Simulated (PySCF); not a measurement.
# Data sheet of HfO (SMILES [O]=[Hf])

```csv
quantity,value,level,conditions
dipole moment,3.61 D,"B3LYP/def2-TZVPD, PySCF",[1]
dipole moment,4.12 D,"HF/def2-TZVPD, PySCF",[1]
dipole moment,3.48 D,"M06-2X/def2-TZVPD, PySCF",[2]
dipole moment,3.25 D,"PBE/def2-TZVPD, PySCF",[1]
dipole moment,3.22 D,"r2SCAN/def2-TZVPD, PySCF",[2]
highest occupied level,-5.70 eV,"B3LYP/def2-TZVPD, PySCF",[1]
highest occupied level,-7.34 eV,"HF/def2-TZVPD, PySCF",[1]
highest occupied level,-6.42 eV,"M06-2X/def2-TZVPD, PySCF",[2]
highest occupied level,-5.04 eV,"PBE/def2-TZVPD, PySCF",[1]
highest occupied level,-5.16 eV,"r2SCAN/def2-TZVPD, PySCF",[2]
mean static polarisability,83.4 bohr³,"B3LYP/def2-TZVPD, PySCF",[1]
mean static polarisability,92.7 bohr³,"HF/def2-TZVPD, PySCF",[1]
mean static polarisability,98.6 bohr³,"M06-2X/def2-TZVPD, PySCF",[2]
mean static polarisability,86.1 bohr³,"PBE/def2-TZVPD, PySCF",[1]
mean static polarisability,88.4 bohr³,"r2SCAN/def2-TZVPD, PySCF",[2]
orbital gap,3.06 eV,"B3LYP/def2-TZVPD, PySCF",[1]
orbital gap,7.68 eV,"HF/def2-TZVPD, PySCF",[1]
orbital gap,5.24 eV,"M06-2X/def2-TZVPD, PySCF",[2]
orbital gap,1.58 eV,"PBE/def2-TZVPD, PySCF",[1]
orbital gap,1.82 eV,"r2SCAN/def2-TZVPD, PySCF",[2]
```

[1] gas phase, geometry B3LYP-D3(BJ)/def2-TZVPD. [2] gas phase, geometry PBE0-D3(BJ)/def2-TZVPD.

Levels differ between rows, so values are not all on one footing.
